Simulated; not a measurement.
**Question.** Au₂S in space group Pn-3m (No. 224; S on 2a, Au on 4c) is relaxed with PBE (plane waves, PAW). What lattice parameters of the conventional cell result?

**Answer.** a = 5.328 Å.

**Question.** Is it a metal or does it have a gap at this level?

**Answer.** A gap of 1.98 eV, direct.

The workflow started from a Materials Project entry (that database holds measured and hypothetical structures alike); the Crystallography Open Database files this formula in space group No. 224, but the cells were not matched. Its standing as an ambient phase is unchecked. The cell was relaxed with PBE under the symmetry of its start; whether a distortion lowers the energy is not shown. Scalar-relativistic: spin–orbit coupling is off unless named, which matters more the heavier the elements.

Potentials: the earlier of the program's two PAW sets.
